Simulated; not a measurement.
Starting cell, Cs$_{2}$SnI$_{6}$ (K2PtCl6 type, space group Fm-3m):

```
Cs2SnI6
1.0
    0.00000     6.01654     6.01654
    6.01654     0.00000     6.01654
    6.01654     6.01654     0.00000
Cs Sn I
2 1 6
Direct
  0.25000   0.25000   0.25000
  0.75000   0.75000   0.75000
  0.00000   0.00000   0.00000
  0.75807   0.24193   0.24193
  0.24193   0.75807   0.75807
  0.24193   0.75807   0.24193
  0.75807   0.24193   0.75807
  0.24193   0.24193   0.75807
  0.75807   0.75807   0.24193
```

The atoms are displaced by Q × the pattern below (from a DFPT mode at Γ, largest move 1; Q in Å), at fixed cell. It is one choice among 3 degenerate patterns.

| atom | x | y | z |
|---|---|---|---|
| I4 | 0.000 | 0.000 | 1.000 |
| I5 | 0.000 | 0.000 | 1.000 |
| I6 | 0.000 | 0.000 | -1.000 |
| I7 | 0.000 | 0.000 | -1.000 |

Atoms not listed stay in place.

Method: PBE (plane waves to 420 eV, PAW, scalar-relativistic). k mesh 5×5×5 (Γ-centred), Fermi-Dirac smearing 0.05 eV. E stands for the smeared free energy. Cs2SnI6 was relaxed with its symmetry unable to fall. Spin-orbit coupling is left out, though I is heavy. The relaxed volume of Cs2SnI6 is well above the measured one; the method has no dispersion term. ΔE is measured from the undisplaced structure.

```
Q (Å)    ΔE (meV/cell)
-------  -------------
-0.2800       withheld
-0.2333           94.9
-0.1867           60.2
-0.1400           33.7
-0.0933           14.9
-0.0467            3.7
0.0000             0.0
0.0467             3.7
0.0933            14.9
0.1400            33.7
0.1867            60.2
0.2333            94.9
0.2800        withheld
```

### Question
Fit an even polynomial form (powers 2, 4) to the given rows and predict ΔE at Q = -0.2800.

### Answer
Least squares on the 11 given rows: ΔE = (1703)·Q² + (748.9)·Q⁴, in meV/cell with Q in Å; root-mean-square residual 0.04 meV/cell. At -0.2800 the fit gives 138.1 meV/cell; the calculation gives 138.1 meV/cell, the same to the digits shown. The quadratic term alone would give 133.5 meV/cell.

(A displaced cell: forces are minus the slopes of the energy, force constants its curvatures, and phonons follow from these.)
